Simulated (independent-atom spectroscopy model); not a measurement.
Calculated: specular X-ray reflectivity by Parratt recursion with Névot-Croce roughness and Henke factors; no beam divergence or background; θ is the grazing angle of incidence, not 2θ. Photon energy 6930.3 eV (λ = 1.7890 Å).

Task: A film of GaN lies on Si (density 2.33 g/cm³, roughness 0.64 nm). What thickness, density and surface roughness give this curve?

(θ (°), log₁₀ R): (0.100, -0.01), (0.150, -0.01), (0.200, -0.02), (0.250, -0.03), (0.300, -0.11), (0.350, -0.23), (0.400, -0.44), (0.450, -0.77), (0.500, -1.27), (0.550, -1.99), (0.600, -2.53), (0.650, -2.21), (0.700, -2.06), (0.750, -2.07), (0.800, -2.20), (0.850, -2.45), (0.900, -2.82), (0.950, -3.33), (1.000, -3.63), (1.050, -3.37), (1.100, -3.17), (1.150, -3.10), (1.200, -3.15), (1.250, -3.30), (1.300, -3.55), (1.350, -3.92), (1.400, -4.37), (1.450, -4.43), (1.500, -4.18), (1.550, -4.01), (1.600, -3.97), (1.650, -4.03), (1.700, -4.18), (1.750, -4.43), (1.800, -4.78), (1.850, -5.16), (1.900, -5.18), (1.950, -4.96), (2.000, -4.83), (2.050, -4.79)

Result: The curve was made with thickness 11.2 nm, density 5.51 g/cm³ and roughness 0.58 nm. In a fit the fringe spacing fixes the thickness, the fringe contrast, and the critical angle where the film's is the higher one, the density, and the decay at high angle the roughness. Three successive clear minima on this grid, from 1° to 1.9°, give λ/(2Δsin θ) ≈ 11 nm without a refraction correction.
